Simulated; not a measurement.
In r²SCAN (plane waves, PAW), AlB2 in the hexagonal phase (P6/mmm; Al on 1a, B on 2d) relaxes to a = 2.995 Å, c = 3.262 Å. Its formation energy from the elements is -0.045 eV/atom, with no fitted shifts.

Electronic character: metallic (no gap).

An equation-of-state fit gives a bulk modulus of 184 GPa. The relaxed-ion elastic constants in GPa are C11 = 590, C12 = 95.1, C13 = 4.7, C33 = 407, C44 = 44.0. The elastic constants imply a Debye temperature near 1020 K. The highest mode at Γ lies at 987 cm^-1. Bader charges are Al +2.32, B -1.16 e.

The cell was relaxed with r²SCAN under the symmetry of its start; of distortions, only those at the zone centre were tested. As this level gives no gap, shear constants depend on the k-mesh and smearing (Fermi–Dirac, 0.1 eV here). As this level gives no gap, phonon frequencies hold no LO–TO term and depend on the k-mesh and smearing (Fermi–Dirac, 0.1 eV here). On the denser mesh and wider smearing of the elastic run this cell carries a stress of 0.7 GPa. The references are the lowest solids computed at this level, not always the standard phases.

Potentials: the later of the program's two PAW sets.
